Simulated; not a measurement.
Problem. Monolayer Ta2NO2 (M2XT2 MXene (fcc sites)-type, P-3m1 in the vacuum cell, 5 atoms) is relaxed with r²SCAN+D4 in a plane-wave PAW code. What in-plane lattice and thickness result?

Solution. a = 3.118 Å; 4.50 Å between the outermost nuclei.

Electronic character: metallic. Work function: 5.26 eV. Gap with spin–orbit coupling: none. Bader charges: O -1.28, Ta +2.26, N -1.97 e.

The layer was typed in or built on a layer type; whether it exists free-standing was not checked. The cell was relaxed with r²SCAN+D4 under the symmetry of its start; whether a distortion lowers the energy is not shown. The workflow began spin-polarised and lost its moments. Spin–orbit coupling is left out wherever it is not named.

Potentials: the later of the program's two PAW sets.
